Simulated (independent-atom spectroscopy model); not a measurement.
Peak areas are calculated for a homogeneous solid (computed cross sections, dipole angular factors, TPP-2M paths, tabulated binding energies of the elements, no chemical shifts). The TPP-2M gap parameter is set to 0, which shortens the paths if the solid is an insulator. At this photon energy non-dipole terms are ignored and TPP-2M is extrapolated. Listed are full shells bound by more than 14 eV, with kinetic energy above 150 eV and area above 1 % of the strongest (a doublet is listed only if both partners pass the cuts on binding and kinetic energy, and then whole if its stronger partner passes 1 %); Auger lines and the 2s levels of N, O and F are left out, and shallow levels are bands in real solids. Conditions: photon energy 2984.3 eV, 54.7° between source and analyser; density 8.173 g/cm³.

Q: Every element of the compound shows at least one peak. Which elements are present, and in what ratio?

| binding energy (eV) | relative intensity |
| --- | --- |
| 17.0 | 1.9 |
| 19.8 | 1.0 |
| 37.8 | 1.1 |
| 57.2 | 5.1 |
| 74.2 | 2.5 |
| 83.9 | 14.1 |
| 87.6 | 11.3 |
| 88.6 | 1.5 |
| 107.2 | 2.3 |
| 109.0 | 16.7 |
| 206.5 | 11.6 |
| 223.2 | 6.1 |
| 291.0 | 5.3 |
| 335.1 | 39.1 |
| 353.2 | 27.9 |
| 546.3 | 25.5 |
| 642.7 | 11.4 |
| 762.1 | 8.7 |
| 883.8 | 47.1 |
| 902.4 | 33.1 |
| 1187.0 | 38.8 |
| 1274.0 | 19.1 |
| 1303.0 | 18.4 |
| 1436.0 | 13.2 |
| 2206.0 | 100.0 |
| 2291.0 | 65.5 |

In this model the signal per atom, relative to the largest, is 0.471 for the peak at 883.8, 1.00 for the peak at 2206.0, 0.184 for the peak at 1303.0.

A: CeMgAu. Assignments: 17.0 Ce 5p3/2, 19.8 Ce 5p1/2, 37.8 Ce 5s, 57.2 Au 5p3/2, 74.2 Au 5p1/2, 83.9 Au 4f7/2, 87.6 Au 4f5/2, 88.6 Mg 2s, 107.2 Au 5s, 109.0 Ce 4d, 206.5 Ce 4p3/2, 223.2 Ce 4p1/2, 291.0 Ce 4s, 335.1 Au 4d5/2, 353.2 Au 4d3/2, 546.3 Au 4p3/2, 642.7 Au 4p1/2, 762.1 Au 4s, 883.8 Ce 3d5/2, 902.4 Ce 3d3/2, 1187.0 Ce 3p3/2, 1274.0 Ce 3p1/2, 1303.0 Mg 1s, 1436.0 Ce 3s, 2206.0 Au 3d5/2, 2291.0 Au 3d3/2. Intensity over signal per atom gives Ce 47.1/0.471 ≈ 100, Au 100.0/1.00 ≈ 100, Mg 18.4/0.184 ≈ 100, in the ratio 1 : 1 : 1.
